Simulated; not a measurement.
### Question
K$_{2}$PtCl$_{4}$ in space group P4/mmm (No. 123; K on 2e, Pt on 1a, Cl on 4j) is relaxed with the unnamed program at the HSE06 level (PAW). What lattice parameters of the conventional cell result?

### Answer
a = 7.104 Å, c = 4.214 Å.

### Question
Give the free coordinates with the occupied sites.

### Answer
In one choice of origin and axes:

| atom | site | symmetry | x | y | z |
|---|---|---|---|---|---|
| K | 2e | mmm. | 0.0000 | 0.5000 | 0.5000 |
| Pt | 1a | 4/mmm | 0.0000 | 0.0000 | 0.0000 |
| Cl | 4j | m.2m | 0.2297 | 0.2297 | 0.0000 |

### Question
Is it a metal or does it have a gap at this level?

### Answer
A gap of 3.47 eV.

The workflow started from a Materials Project entry (that database holds measured and hypothetical structures alike); the Crystallography Open Database files this formula in space group No. 123, but the cells were not matched. Its standing as an ambient phase is unchecked. The HSE06 relaxation kept the symmetry of its start; whether a distortion lowers the energy is not shown. The run is not spin-polarised. The hybrid was solved on a coarse mesh, the path and, where they were found, the r²SCAN edge points; its band edges are the extreme levels among these. Scalar-relativistic: spin–orbit coupling is off unless named, which matters more the heavier the elements.

Potentials: the later of the program's two PAW sets.
